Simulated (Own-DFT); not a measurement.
# Strain and stress in 2H SiC, 72 atoms (C36Si36)

Calculated, not measured: single-point runs of Own-DFT, a retired in-house plane-wave DFT program that no person has reviewed, on unrelaxed cells, without spin or spin-orbit coupling.

All runs used: PBE; PseudoDojo norm-conserving scalar-relativistic files; cutoff 42 hartree; 4 x 4 x 3 k mesh centred on Gamma; Fermi-Dirac smearing of 0.1 eV.

Keep in mind: forces on such cells passed a denser k mesh, each cell not checked; stress not checked against mesh or cutoff.

Unstrained cell vectors in Å: (9.248, 0.000, 0.000); (-4.624, 8.009, 0.000); (0.000, 0.000, 10.068). The unstrained cell has measured lattice constants (interpolated for alloys), not those of this functional. That, the random moves and any unrelaxed bonds set the pressure at no strain. A uniform strain is put on this cell, atoms riding along. Each coordinate of each atom was shifted by a normal deviate of width 0.05 Å. Strain is the symmetric tensor, in per cent. Stress is positive in tension, and the pressure is minus a third of its trace.

```
run,e_xx (%),e_yy (%),e_zz (%),e_yz (%),e_xz (%),e_xy (%),s_xx (GPa),s_yy (GPa),s_zz (GPa),s_yz (GPa),s_xz (GPa),s_xy (GPa),P (GPa),E (meV/atom)
1,-0.78,-1.92,-1.83,-1.14,0.23,1.54,-10.69,-18.19,-22.14,-4.21,0.23,7.79,17.01,57.6
2,0.01,0.67,-0.02,0.77,-0.31,-0.62,-2.67,-1.65,-7.27,1.96,-0.38,-1.00,3.86,20.7
3,0.54,1.96,-0.43,0.23,0.55,0.62,-0.54,6.80,-8.35,0.91,0.45,3.16,0.70,19.3
4,0.69,1.61,1.56,-1.94,-0.65,-1.86,-1.23,5.09,3.09,-5.68,-2.51,-8.43,-2.31,28.8
5,-1.68,-0.12,-0.59,-0.53,-1.62,1.74,-15.24,-8.93,-10.94,-2.16,-6.48,8.25,11.71,51.5
6,-0.02,1.00,1.51,-0.71,0.07,0.16,-1.17,1.20,1.68,-2.41,0.07,0.88,-0.57,0.0
7,0.85,1.41,0.96,0.95,-0.25,-0.07,1.20,5.26,-1.29,3.35,-1.16,-0.17,-1.72,6.4
8,-0.86,-1.90,-1.98,-0.76,-0.26,-1.60,-12.76,-17.34,-21.57,-1.49,-1.10,-9.80,17.22,40.7
9,-0.66,1.65,-0.13,-0.72,-1.26,0.71,-6.01,4.01,-7.63,-2.52,-3.85,3.48,3.21,11.6
10,1.04,-0.67,-0.82,-0.11,0.90,-0.74,0.61,-6.15,-13.32,-0.95,3.89,-2.38,6.29,14.2
11,1.92,1.57,-0.82,0.15,-0.69,-0.22,7.43,4.79,-10.74,1.42,-1.96,-1.21,-0.49,15.9
12,-1.09,-0.78,-1.18,-1.47,-0.42,1.40,-11.71,-9.87,-16.69,-4.84,-1.12,6.94,12.76,39.8
13,1.46,-1.02,-0.15,-1.86,-1.70,-0.43,3.53,-7.20,-9.03,-5.41,-5.44,-1.72,4.24,14.1
14,0.17,0.64,-0.19,0.18,0.06,1.84,-3.74,0.07,-8.91,-0.47,-0.04,8.61,4.20,20.5
15,-0.43,0.63,-0.17,-1.61,-0.43,0.70,-7.43,-1.05,-7.28,-4.92,-2.26,3.47,5.26,17.3
16,-1.39,-1.56,0.64,1.86,-1.46,0.88,-15.05,-14.48,-3.85,5.48,-5.75,4.45,11.13,39.0
17,-0.90,-1.13,1.73,1.67,0.87,-1.58,-9.45,-11.08,0.78,6.86,3.72,-8.33,6.59,33.5
18,-1.74,-0.94,-0.89,1.68,0.28,-0.80,?,?,?,?,?,?,?,?
```

The last column gives the free energy per atom over the lowest of the runs shown.

## Worked fit

Least squares on the runs shown: each stress against a constant and the strains, taken as fractions with shears doubled. Shear strains stay in the fit of a normal stress only where such slopes are resolved. The slopes, in GPa:

```
stress  at no strain  per e_xx  per e_yy  per e_zz  scatter
  s_xx          -4.7  579 ± 34   79 ± 28   37 ± 30     1.24
  s_yy          -4.5  148 ± 26  534 ± 21   57 ± 23     0.93
  s_zz          -7.9    9 ± 23   91 ± 19  609 ± 21     0.85
```

The slope of each shear stress on twice its own strain, from a fit on all six strains: yz 160 ± 7, xz 171 ± 12, xy 252 ± 13 GPa. These are stiffnesses along x, y and z of the frame in which the cell vectors are given, with the crystal's c axis along z: C11, C12, C13 and C33. Hexagonal symmetry asks that xx and yy behave alike, which is a second check on the noise. No internal relaxation is included, and where it is allowed it would reduce some of the slopes. Symmetry asks for nearly equal slopes across the diagonal; the mismatch is a measure of noise. A ninth of the table's sum, 238 ± 4 GPa, estimates the bulk modulus near the mean pressure of these runs, 5.8 GPa, so it lies above the value at zero pressure.

## Withheld run

Asked: what normal stresses and pressure should run 18 give?

The fit gives s_xx = -15.8, s_yy = -12.6, s_zz = -14.3 and P = 14.2 GPa. The hidden result is -15.45, -13.32, -16.08 and P = 14.95 GPa.
